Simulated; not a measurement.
Input:

AlAs:
```xyz
4
Lattice="4.0418 0.0000 0.0000 -2.0209 3.5003 0.0000 0.0000 0.0000 6.6423" Properties=species:S:1:pos:R:3 pbc="T T T"
Al     0.0000     2.3335     0.0048
Al     2.0209     1.1668     3.3260
As     0.0000     2.3335     2.4927
As     2.0209     1.1668     5.8139
```

This is the PBE-relaxed structure. Tensor components refer to the Cartesian frame of this cell.

All from PBE in a plane-wave PAW code, unless another level is named. Give the band gap.

1.69 eV (smallest direct gap 1.70 eV).

Next, the hole effective mass, band 2 of 2 at the edge?

0.11 along x, 1.2 along z (mₑ).

And the electron effective mass?

0.19, 0.23, 2.7 mₑ (principal values).

Space group P6_3mc (wurtzite). The first step of the workflow began from a Materials Project structure, measured or hypothetical; the Crystallography Open Database copy checked does not list it. It is not the phase usual at ambient conditions (space group No. 216). Symmetry was held in the PBE relaxation; whether a distortion lowers the energy is not shown. Spin–orbit coupling is left out wherever it is not named.

Potentials: the later of the program's two PAW sets.
